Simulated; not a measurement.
Na2O (anti-fluorite, space group No. 225) at seven volumes, plane-wave PAW PBEsol, scaled uniformly. One row is withheld.

```json
[
 {"V (Å³/atom)": "12.773", "P (GPa)": "?", "gap on the k-mesh (eV)": "?"},
 {"V (Å³/atom)": "13.194", "P (GPa)": "3.43", "gap on the k-mesh (eV)": "2.21"},
 {"V (Å³/atom)": "13.615", "P (GPa)": "1.57", "gap on the k-mesh (eV)": "2.09"},
 {"V (Å³/atom)": "14.036", "P (GPa)": "0.00", "gap on the k-mesh (eV)": "1.97"},
 {"V (Å³/atom)": "14.457", "P (GPa)": "-1.35", "gap on the k-mesh (eV)": "1.86"},
 {"V (Å³/atom)": "14.878", "P (GPa)": "-2.49", "gap on the k-mesh (eV)": "1.76"},
 {"V (Å³/atom)": "15.299", "P (GPa)": "-3.47", "gap on the k-mesh (eV)": "1.66"}
]
```

Q: Fit the shown pressures and predict the withheld one.

A: P = (3/2)B₀(x^(7/2) − x^(5/2))[1 + (3/4)(B′ − 4)(x − 1)] with x = (V₀/V)^(2/3). Least squares on the six rows gives V₀ = 14.035 Å³/atom, B₀ = 48.5 GPa, B′ = 4.35. At V = 12.773, x = 1.0648 and P = 5.61 GPa. The run itself gave 5.61 GPa.

Q: Do the same for the gap.

A: A parabola in y = ln(V/V₀) gives E_g = 1.97 + (-3.8)y + (2)y² eV; at y = -0.0942 that is 2.35 eV. The run gave 2.35 eV.

Space group Fm-3m (anti-fluorite). The PBEsol relaxation kept the symmetry of its start; of distortions, only those at the zone centre were tested.

Potentials: the later of the program's two PAW sets.
